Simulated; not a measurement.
YMnO3:
```cif
data_Mn4O12Y4
_chemical_formula_sum 'Y4 Mn4 O12'
_space_group_name_H-M_alt 'Pnma'
_space_group_IT_number 62
_space_group_name_Hall '-P 2ac 2n'
_cell_length_a 5.81976
_cell_length_b 7.37305
_cell_length_c 5.26799
_cell_angle_alpha 90.000
_cell_angle_beta 90.000
_cell_angle_gamma 90.000
loop_
_atom_site_label
_atom_site_type_symbol
_atom_site_symmetry_multiplicity
_atom_site_Wyckoff_symbol
_atom_site_fract_x
_atom_site_fract_y
_atom_site_fract_z
_atom_site_occupancy
Y1 Y 4 c 0.08337 0.75000 0.48207 1
Mn1 Mn 4 a 0.00000 0.00000 0.00000 1
O1 O 4 c 0.03808 0.25000 0.11289 1
O2 O 8 d 0.17400 0.05379 0.70206 1
```
The run is spin-polarised.

Relaxed at zero pressure with plane-wave PAW r²SCAN.

### Question
The volume is raised by 6 % and shape and atoms relax at that volume. What pressure results, and how do the axes share the change?

### Answer
-8.3 GPa; a 3.1 %, b 0.7 %, c 2.1 %; the energy rises by 19 meV/atom.

### Question
The gap sampled on the k-mesh is 0.24 eV before. And after?

### Answer
0.65 eV.

### Question
Give the new structure.

### Answer

Space group Pnma (No. 62); a = 6.001 Å, b = 7.424 Å, c = 5.379 Å, α = β = γ = 90.00°

| atom | site | symmetry | x | y | z |
|---|---|---|---|---|---|
| Y | 4c | .m. | 0.0862 | 0.7500 | 0.4856 |
| Mn | 4a | -1 | 0.0000 | 0.0000 | 0.0000 |
| O | 4c | .m. | 0.0423 | 0.2500 | 0.1146 |
| O | 8d | 1 | 0.1649 | 0.0536 | 0.7044 |

The phase is kept; no other phase was compared at this pressure.

A made-up cell: these elements were put on the sites of a structure type; the Crystallography Open Database copy checked does not list it. COD files the formula under space group No. 185, 194, so this cell is another polymorph or a model. Its standing as an ambient phase is unchecked. Symmetry was held in the r²SCAN relaxation; whether a distortion lowers the energy is not shown. Magnetic state: ferromagnetic, chosen from 2 collinear starts compared on coarse meshes (ties went to the first, and starts can fall back to one state), not a proven ground state. The program gave a warning on the electronic state, which may not be the lowest. No Hubbard U is applied. Scalar-relativistic: spin–orbit coupling is off unless named, which matters more the heavier the elements.

Potentials: the later of the program's two PAW sets.
